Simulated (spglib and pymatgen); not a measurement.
# CoSn structure problem

The cell below is in an arbitrary setting: basis, origin, orientation and order of atoms are not standard.

```cif
data_Co3Sn3
_chemical_formula_sum 'Co3 Sn3'
_space_group_name_H-M_alt 'P 1'
_space_group_IT_number 1
_cell_length_a 5.24604
_cell_length_b 5.24604
_cell_length_c 6.71244
_cell_angle_alpha 38.598
_cell_angle_beta 113.002
_cell_angle_gamma 120.000
loop_
_space_group_symop_operation_xyz
  'x, y, z'
loop_
_atom_site_label
_atom_site_type_symbol
_atom_site_fract_x
_atom_site_fract_y
_atom_site_fract_z
_atom_site_occupancy
Co1 Co 0.92326 0.72799 0.08816 1
Co2 Co 0.92326 0.22799 0.08816 1
Co3 Co 0.42326 0.72799 0.08816 1
Sn1 Sn 0.08993 0.06132 0.58816 1
Sn2 Sn 0.75659 0.39465 0.58816 1
Sn3 Sn 0.42326 0.22799 0.08816 1
```

Problem. What is the symmetry of this crystal? Give space group, standard cell and sites.

Solution. Hexagonal, point group 6/mmm, Pearson symbol hP6; the primitive cell holds 6 atoms. Sites, in one of the equivalent choices of origin:

Space group P6/mmm (No. 191); a = b = 5.246 Å, c = 4.188 Å, α = β = 90.00°, γ = 120.00°

| atom | site | symmetry | x | y | z |
|---|---|---|---|---|---|
| Co | 3f | mmm | 0.0000 | 0.5000 | 0.0000 |
| Sn | 2d | -6m2 | 0.3333 | 0.6667 | 0.5000 |
| Sn | 1a | 6/mmm | 0.0000 | 0.0000 | 0.0000 |

Coordinates from mp-20536 of the Materials Project (computed, not measured). (spglib and pymatgen; tolerance 0.01 Å.)
